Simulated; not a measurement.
The relaxed structure here is a generated cell of TaAs: the first start was made by placing the elements on the sites of a structure type, and the end was not matched to a known phase here, so it may be hypothetical. Known forms of TaAs include space group No. 109.

A relaxed structure of TaAs. Space group Fd-3m (No. 227), AFLOW prototype AB_cF16_227_a_b (B32, as in NaTl). Computed with r2SCAN (plane waves to 500 eV, PAW, scalar-relativistic).

```xyz
4
Lattice="0.0000 3.2480 3.2480 3.2480 0.0000 3.2480 3.2480 3.2480 0.0000" Properties=species:S:1:pos:R:3 pbc="T T T"
Ta     4.8721     4.8721     4.8721
Ta     3.2480     3.2480     3.2480
As     0.0000     0.0000     0.0000
As     1.6240     1.6240     1.6240
```

```yaml
volume_per_atom: 17.13 Å³
band_gap: zero (metallic)
Density of states at the Fermi level: about 0.050 states/eV/atom (0.05 eV Fermi–Dirac broadening, 12×12×12 k-mesh)
shortest_distances: Ta–Ta 2.81 Å; As–Ta 2.81 Å; As–As 2.81 Å
k-mesh: 12×12×12
```

Band energies at high-symmetry points (eV from the Fermi level; labels of this space group; no spin-orbit coupling), from −5 eV up to 3.3 eV:

```csv
point,energies
Γ,-4.88 -4.88 -4.88 -3.35 -3.35 -3.35 -2.33 -2.33 0.08 1.60 1.60 1.60
X,-4.76 -4.76 -0.93 -0.93 0.36 0.36 0.47 0.47 0.50 0.50
U,-4.04 -2.69 -1.92 -1.25 -0.88 -0.84 0.84 1.39 1.44 2.49
K,-4.04 -2.69 -1.92 -1.25 -0.88 -0.84 0.84 1.39 1.44 2.49
L,-2.55 -2.55 -1.71 -0.13 -0.13 2.17 2.17 2.32 2.56
W,-2.93 -2.93 -1.96 -1.96 -0.86 -0.86 1.11 1.11 2.20 2.20
```

No spin polarisation in the result.

The run could not lower the symmetry of its start; a shaken copy of this end point relaxes with r2SCAN to Cmce (No. 64), 0.58 eV/atom lower.
